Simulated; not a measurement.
The relaxed structure here is a generated cell of TiO: the first start was made by a random draw of sites in a space group, and the end was not matched to a known phase here, so it may be hypothetical.

One stationary structure of TiO. Space group P4/mmm (No. 123). Computed with PBEsol (plane waves to 420 eV, PAW, scalar-relativistic).

Space group P4/mmm (No. 123); a = b = 4.103 Å, c = 4.035 Å, α = β = γ = 90.00°

```
atom  site  symmetry       x       y       z
----  ----  --------  ------  ------  ------
O       2e      mmm.  0.0000  0.5000  0.5000
O       1c     4/mmm  0.5000  0.5000  0.0000
Ti      2f      mmm.  0.0000  0.5000  0.0000
Ti      1d     4/mmm  0.5000  0.5000  0.5000
```

```yaml
volume_per_atom: 11.32 Å³
band_gap: zero (metallic)
Density of states at the Fermi level: about 0.54 states/eV/atom (0.05 eV Fermi–Dirac broadening, 11×11×12 k-mesh)
shortest_distances: O–Ti 2.02 Å; Ti–Ti 2.88 Å; O–O 2.88 Å
k-mesh: 11×11×12
```

Band energies at high-symmetry points (eV from the Fermi level; labels of this space group; no spin-orbit coupling), from −5 eV up to 0.8 eV:

```json
[
 {"point": "Γ", "energies": "-4.97 -4.77 -4.04 -4.04 -2.63 -2.62 -2.62 -2.15 0.56"},
 {"point": "X", "energies": "-5.00 -4.87 -2.36 -0.60 -0.15 -0.06 0.67"},
 {"point": "M", "energies": "-3.36 -0.72 -0.21 -0.21 0.66 0.66 0.80"},
 {"point": "Z", "energies": "-4.46 -4.46 -2.26 -1.60 -0.19 0.62 0.62"},
 {"point": "R", "energies": "-0.94 -0.16 0.65"},
 {"point": "A", "energies": "-3.76 -0.13 -0.13"}
]
```

No spin polarisation in the result. No Hubbard U is applied.

The run could not lose the symmetry of its start, so the end can be a saddle point.

All atoms sit on sites fixed by symmetry, so only the cell could relax.
